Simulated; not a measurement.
GdCd:
```
GdCd
1.0
    3.75866     0.00000     0.00000
    0.00000     3.75866     0.00000
    0.00000     0.00000     3.75866
Gd Cd
1 1
Direct
  0.50000   0.50000   0.50000
  0.00000   0.00000   0.00000
```
The run started spin-polarised and ended ferromagnetic, with a final moment of -7.81 μB per cell, so ↓ is the majority spin.

Relaxed with r²SCAN. Special points in fractions of this cell's reciprocal vectors: Γ (0.000, 0.000, 0.000); X (0.000, 0.500, 0.000); M (0.500, 0.500, 0.000); R (0.500, 0.500, 0.500).

Task: List the band energies nearest the Fermi level at these points for r²SCAN (plane waves, PAW).

Result: In eV from the Fermi level; about four levels below and three above (degenerate sets whole), none deeper than 8.9 eV; points with the same levels are listed once.

| k | below | above |
|---|---|---|
| Γ ↑ | -8.83 -8.83 -8.83 -6.63 | 1.22 1.22 1.45 1.45 1.45 |
| X ↑ | -8.80 -8.79 -3.66 -2.77 | 1.41 1.50 1.53 1.53 |
| M ↑ | -8.59 -3.52 | 0.13 0.13 1.42 |
| R ↑ | -1.46 -1.46 -1.46 -0.41 | 1.53 1.53 1.53 |
| Γ ↓ | -5.65 -5.65 -5.65 -5.62 -0.51 -0.51 | 3.95 3.95 3.95 |
| X ↓ | -5.61 -5.61 -5.61 -4.00 -3.83 -0.35 | 1.16 1.16 3.90 |
| M ↓ | -3.81 -0.40 -0.40 -0.31 | 2.62 2.62 4.93 |
| R ↓ | -5.62 -5.62 -5.62 -2.04 -2.04 -2.04 | 0.28 4.91 4.91 4.91 |

Space group Pm-3m (CsCl type). The workflow started from a Materials Project entry (that database holds measured and hypothetical structures alike); the Crystallography Open Database copy checked does not list it. Its standing as an ambient phase is unchecked. The cell was relaxed with r²SCAN under the symmetry of its start; its stability against distortions is not shown here. Magnetic state: ferromagnetic, chosen from 4 collinear starts compared on coarse meshes (ties went to the first, and starts can fall back to one state), not a proven ground state. Caveat: open 4f shells can settle in a state that is not the lowest. Other orbital occupations within this spin state were not tried. No Hubbard U is applied. Scalar-relativistic: spin–orbit coupling is off unless named, which matters more the heavier the elements.

Potentials: the later of the program's two PAW sets.
